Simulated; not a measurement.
Property card for two-dimensional MoN$_{4}$Si$_{2}$

MoN₄Si₂:
```yaml
crystal:
  lattice:
    - [2.90957, 0.00000, 0.00000]
    - [-1.45478, 2.51976, 0.00000]
    - [0.00000, 0.00000, 40.00000]
  atoms:
    - { symbol: N, position: [0.33333, 0.66667, 0.41244] }
    - { symbol: Si, position: [0.66667, 0.33333, 0.42515] }
    - { symbol: N, position: [0.66667, 0.33333, 0.46885] }
    - { symbol: Mo, position: [0.00000, 0.00000, 0.50000] }
    - { symbol: N, position: [0.66667, 0.33333, 0.53115] }
    - { symbol: Si, position: [0.66667, 0.33333, 0.57485] }
    - { symbol: N, position: [0.33333, 0.66667, 0.58756] }
```
The layer is periodic in x and y and isolated along z.

Method: DFT-PBE with PAW potentials. Lattice and atoms are relaxed at this level; other levels are named.

### Structure

```
Quantity                                    Result
-------------------------------------  -----------
In-plane lattice                       a = 2.910 Å
Distance between the outermost nuclei       7.00 Å
```

### Electronic structure

```
Quantity                                                                                        Result
--------------------------------------------------------------------  --------------------------------
Band gap                                                                            1.73 eV (indirect)
Valence-band maximum                                                                              at Γ
Conduction-band minimum                                                                           at K
Ionisation potential (Kohn–Sham)                                                               5.35 eV
Electron affinity (Kohn–Sham)                                                                  3.63 eV
Electron effective mass, in the valley at K                                                    0.42 mₑ
Hole effective mass, in the valley at Γ                                                         1.7 mₑ
Electron effective mass with spin–orbit coupling, in the valley at K  band 1: 0.40 mₑ; band 2: 0.44 mₑ
Hole effective mass with spin–orbit coupling, in the valley at Γ                                1.7 mₑ
Gap with spin–orbit coupling                                                                   1.72 eV
```

Space group P-6m2 (MA2Z4 (prismatic core, outer Z over the empty site)-type). The layer was typed in or built on a layer type; whether it exists free-standing was not checked. Symmetry was held in the PBE relaxation; whether a distortion lowers the energy is not shown. No spin polarisation was allowed. Spin–orbit coupling is left out wherever it is not named.

Potentials: the later of the program's two PAW sets.
